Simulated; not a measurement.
BeSe:
```xyz
4
Lattice="3.6151 0.0000 0.0000 -1.8076 3.1308 0.0000 0.0000 0.0000 5.9640" Properties=species:S:1:pos:R:3 pbc="T T T"
Be     0.0000     2.0872     5.9602
Se     1.8076     1.0436     0.7493
Be     1.8076     1.0436     2.9782
Se     0.0000     2.0872     3.7313
```

x, y and z are the axes in which the lattice vectors are written.

Q: Give the high-frequency dielectric tensor and the Born effective charge tensors of the independent atoms from DFPT, DFT-PBEsol with PAW potentials.

A: 
ε∞:
```
6.06  0.00  0.00
0.00  6.06  0.00
0.00  0.00  6.22
```
Z* of atom 1 (Be), rows: field, columns: displacement, in e:
```
1.45  0.00  0.00
0.00  1.45  0.00
0.00  0.00  1.56
```
Z* of atom 2 (Se), rows: field, columns: displacement, in e:
```
-1.45   0.00   0.00
 0.00  -1.45   0.00
 0.00   0.00  -1.56
```

Space group P6_3mc (wurtzite). The start of the workflow was typed in or built on a structure type; neither database checked (COD, Materials Project) lists it. COD files the formula under space group No. 216. Whether it is the stable phase at ambient conditions was not checked. The cell was relaxed with PBEsol under the symmetry of its start; its stability against distortions is not shown here. Scalar-relativistic: spin–orbit coupling is off unless named, which matters more the heavier the elements.

Potentials: the earlier of the program's two PAW sets. The files were generated under PBE; for other functionals the program regenerates the frozen cores, and for LDA and PBEsol the local potential too.
